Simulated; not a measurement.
V₂OS₂:
```
V2OS2
1.0
    3.86659     0.00000     0.00000
    0.00000     3.86659     0.00000
    0.00000     0.00000    33.00000
O V S
1 2 2
Direct
  0.00000   0.00000   0.50000
  0.50000   0.00000   0.50000
  0.00000   0.50000   0.50000
  0.50000   0.50000   0.54737
  0.50000   0.50000   0.45263
```
The run is spin-polarised; directions of the spins, atom by atom: 0 ↑ ↓ 0 0.
The layer is periodic in x and y and isolated along z.

Relaxed with r²SCAN+D4. Special points in fractions of this cell's reciprocal vectors: M (0.500, 0.500, 0.000); Γ (0.000, 0.000, 0.000); X (0.000, 0.500, 0.000).

List the band energies nearest the Fermi level at these points for the unnamed program at the r²SCAN+D4 level (PAW).

In eV from the Fermi level; about four levels below and three above (degenerate sets whole), none deeper than 8.9 eV; points with the same levels are listed once.

| k | below | above |
|---|---|---|
| M ↑ | -2.70 -2.10 -1.14 -0.15 | 1.14 1.45 2.47 |
| Γ ↑ | -1.56 -1.55 -0.93 -0.80 | 0.39 1.26 1.59 |
| X ↑ | -2.10 -1.81 -0.95 -0.37 | 0.25 1.93 2.14 |
| X ↓ | -2.40 -2.13 -1.62 -0.61 | 0.26 0.93 1.35 |

Space group P4/mmm (V2Se2O-type). The layer was typed in or built on a layer type; whether it exists free-standing was not checked. The cell was relaxed with r²SCAN+D4 under the symmetry of its start, as lowered by the spin order; its stability against distortions is not shown here. The final state is antiferromagnetic, chosen from 5 collinear starts compared on coarse meshes (ties went to the first, and starts can fall back to one state), not a proven ground state. Other orbital occupations within this spin state were not tried. No Hubbard U is applied. The compound may be a true metal, but semilocal functionals without U, or a wrong spin order, can also close a gap. Point labels and valley counts follow the cell and symmetry of the run, lower than the named group.

Potentials: the later of the program's two PAW sets.
